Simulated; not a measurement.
This run works on a generated trial structure, not on a known crystal.

Input and command of a plane-wave DFT calculation:

```yaml
crystal:
  lattice:
    - [-2.33787342, 2.33787342, 9.03812246]
    - [2.33787342, -2.33787342, 9.03812246]
    - [2.33787342, 2.33787342, -9.03812246]
  atoms:
    - { symbol: Cd, position: [0.13834435, 0.13834435, 0.0] }
    - { symbol: Cd, position: [0.86165565, 0.86165565, 0.0] }
    - { symbol: Br, position: [0.0, 0.5, 0.5] }
    - { symbol: Br, position: [0.5, 0.0, 0.5] }
    - { symbol: Br, position: [0.32241535, 0.32241535, 0.0] }
    - { symbol: Br, position: [0.67758465, 0.67758465, 0.0] }
basis:
  ecutwfc: 420
kpoints:
  mp_grid: { grid: [4, 4, 4] }
hamiltonian:
  xc: pbe
scf:
  occupations: { method: gaussian, width: 0.15 }
  lower_state_search: "off"
output:
  forces: true
  stress: true
  eigenvalues: true
relax:
  adjacent_minimum: "off"
  f_tol: 0.08
  max_steps: 16
  cell: { stress_tol: 0.8 }
```

```bash
dft run input.yaml --threads 1 --pin off --max-ram 2560MiB --backend cpu --events-out ev --progress --plain --runs-dir out
```

Processor: Arm Neoverse V1, 1 thread, on a host shared with other jobs.

Task: How long does it run, and how much memory does it take?

Result: About 74 s, peak memory 0.44 GiB. It solves 41 bands at 13 k points (after reduction by symmetry) with about 3575 plane waves (on the last cell), in 73 SCF iterations over 11 ionic steps.
